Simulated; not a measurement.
C (graphene: a single flat sheet in a cell with vacuum along c, space group P6/mmm)

```yaml
crystal:
  lattice:
    - [2.45535, 0.00000, 0.00000]
    - [-1.22768, 2.12640, 0.00000]
    - [0.00000, 0.00000, 19.99657]
  atoms:
    - { symbol: C, position: [0.66667, 0.33333, 0.00000] }
    - { symbol: C, position: [0.33333, 0.66667, 0.00000] }
```

Grid over V/V₀ and (c/a)/(c/a)₀, subscript 0 meaning the relaxed cell; the conventional c axis lies along z; no internal relaxation.

The numbers are results of r2SCAN+rVV10 (plane waves to 500 eV, PAW, scalar-relativistic), not measurements. k mesh 15×15×2 (Γ-centred), Fermi-Dirac smearing 0.05 eV. Compression counts positive. Stresses are averaged over the whole cell, vacuum included, so their size depends on the chosen vacuum thickness. σzz stays near zero: the changes come from stretching or compressing the sheet in its plane, while it is held flat. V and c/a only set the in-plane lattice constant and the vacuum thickness, and aren't properties of a bulk crystal. C was relaxed with its symmetry unable to fall. The starting structure comes from the Materials Project. The last digit holds for this mesh only.

Changes of σzz − σxx (GPa) from the point V/V₀ = 1.000, (c/a)/(c/a)₀ = 1.000 when one coordinate moves alone (two changes are said to add if the coupling is within 5 % of the smaller one, nearly so within 20 %):

```tsv
point	change
V/V₀ = 1.000, (c/a)/(c/a)₀ = 0.880	8.33
V/V₀ = 1.000, (c/a)/(c/a)₀ = 0.940	4.25
V/V₀ = 0.920, (c/a)/(c/a)₀ = 1.000	-6.96
V/V₀ = 0.960, (c/a)/(c/a)₀ = 1.000	-3.16
V/V₀ = 1.040, (c/a)/(c/a)₀ = 1.000	2.64
V/V₀ = 1.080, (c/a)/(c/a)₀ = 1.000	4.84
V/V₀ = 1.000, (c/a)/(c/a)₀ = 1.060	-4.39
V/V₀ = 1.000, (c/a)/(c/a)₀ = 1.120	-8.90
```

**Question.** What is the change at V/V₀ = 0.920, (c/a)/(c/a)₀ = 1.120, where both move, and how far is it from the sum?

**Answer.** The sum of the single changes is -6.96 + (-8.90) = -15.86; the calculation gives -17.85, so the coupling contributes -1.99 (over 20 % of the smaller single change, not additive).

**Question.** Do the two effects add at V/V₀ = 1.040, (c/a)/(c/a)₀ = 0.940? Give the computed change.

**Answer.** The sum of the single changes is 2.64 + (4.25) = 6.89; the calculation gives 6.47, so the coupling contributes -0.42 (under 20 % of the smaller single change, nearly additive).

**Question.** Do the two effects add at V/V₀ = 0.960, (c/a)/(c/a)₀ = 1.120? Give the computed change.

**Answer.** The sum of the single changes is -3.16 + (-8.90) = -12.06; the calculation gives -12.99, so the coupling contributes -0.93 (over 20 % of the smaller single change, not additive).

(Under strain, the slope of the energy per volume gives the stress and its curvature an elastic modulus.)
